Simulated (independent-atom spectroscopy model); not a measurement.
## X-ray reflectivity of SiO₂ / TiN / WO₃ / GaAs

Simulated: specular X-ray reflectivity by Parratt recursion with Névot-Croce roughness and Henke factors; no beam divergence or background; θ is the grazing angle of incidence, not 2θ. Photon energy 6930.3 eV; layers from the top.

```
layer  density (g/cm³)  thickness (nm)  roughness of its top (nm)
 SiO₂             1.98            2.27                       0.17
  TiN             4.62            46.2                       0.16
  WO₃             6.44              41                       0.31
 GaAs             5.32       substrate                       0.97
```

```
θ (°)  log₁₀ R
 0.06    -0.01
 0.07    -0.01
 0.08    -0.01
 0.09    -0.01
  0.1    -0.02
 0.11    -0.02
 0.12    -0.02
 0.13    -0.02
 0.14    -0.02
 0.15    -0.03
 0.16    -0.03
 0.17    -0.03
 0.18    -0.03
 0.19    -0.04
  0.2    -0.04
 0.21    -0.04
 0.22    -0.05
 0.23    -0.05
 0.24    -0.05
 0.25    -0.06
 0.26    -0.06
 0.27    -0.07
 0.28    -0.08
 0.29    -0.09
  0.3    -0.10
 0.31    -0.12
 0.32    -0.14
 0.33    -0.18
 0.34    -0.23
 0.35    -0.34
 0.36    -0.49
 0.37    -0.56
 0.38    -0.74
 0.39    -0.99
  0.4    -0.94
 0.41    -0.94
 0.42    -1.02
 0.43    -1.23
 0.44    -1.44
 0.45    -1.44
 0.46    -1.42
 0.47    -1.42
 0.48    -1.42
 0.49    -1.50
  0.5    -1.69
 0.51    -1.91
 0.52    -1.92
 0.53    -1.86
 0.54    -1.86
 0.55    -1.86
```

The reflectivity stays below one half from 0.35° on. Away from its ends the grid shows 3 minima deeper than 0.02 in log₁₀ R, and log₁₀ R is -1.9 at 0.55°.
